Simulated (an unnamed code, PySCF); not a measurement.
## What different calculations give for BrSi (SMILES [Si]Br, multiplicity 2)

**Molecular properties.** Dipole moment: 0.58 D (PBE/def2-TZVPD, PySCF) [1]. Dipole moment: 0.77 D (PBE0/def2-TZVPD, PySCF) [1]. Dipole moment: 0.86 D (ωB97X/def2-TZVPD, PySCF) [1]. Atomisation energy: 89.5 kcal/mol (CCSD(T)/CBS(def2-TZVPP,def2-QZVPP) + [CCSDT(Q) - CCSD(T)]/def2-QZVPP + [CCSDTQ - CCSDT(Q)]/def2-SVP, the unnamed code) [2]. Atomisation energy De: 89.3 kcal/mol (CCSD(T)/CBS(def2-TZVPPD,def2-QZVPPD), the unnamed code) [3]. Vertical ionisation energy (to the singlet): 7.47 eV (CCSD(T)/CBS(def2-TZVPPD,def2-QZVPPD), the unnamed code) [3].

[1] gas phase, geometry PBE0-D3(BJ)/def2-TZVP. [2] electronic, to ground-state atoms. No spin-orbit coupling. [3] geometry B3LYP-D3(BJ)/def2-TZVP (unnamed code). Frozen core, no spin-orbit coupling.

Levels differ between rows, so values are not all on one footing.
